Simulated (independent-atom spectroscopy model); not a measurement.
**Angle-resolved photoemission from 6.3 nm InSb on SiC**

Calculated: angle-resolved photoelectron peak ratio of a uniform film on a substrate, with effective attenuation lengths from TPP-2M inelastic mean free paths (nominal band gaps) corrected for elastic scattering by the single-scattering albedo, Dirac-Hartree-Slater cross sections, magic-angle geometry in the dipole approximation. Angles are from the surface normal. Film InSb (5.35 g/cm³) on SiC (3.21 g/cm³), photon energy 1486.7 eV, peaks Sb 3d5/2 (film) and C 1s (substrate).

Attenuation lengths: 1.98 nm for the film peak in the film, 2.40 nm for the substrate peak in the film and 2.32 nm in the substrate.

The ratio is R = R∞·[1 − exp(−d/(L_f cos θ))]/exp(−d/(L_s cos θ)), with L_f and L_s the first two lengths and R∞ = 3.912 the ratio of the bulk signals, which holds the third.

```
emission angle (°)  film/substrate ratio
                 0                  52.0
                10                  54.2
                20                  62.0
                30                  79.4
                40                   119
                45                   159
                50                   232
```
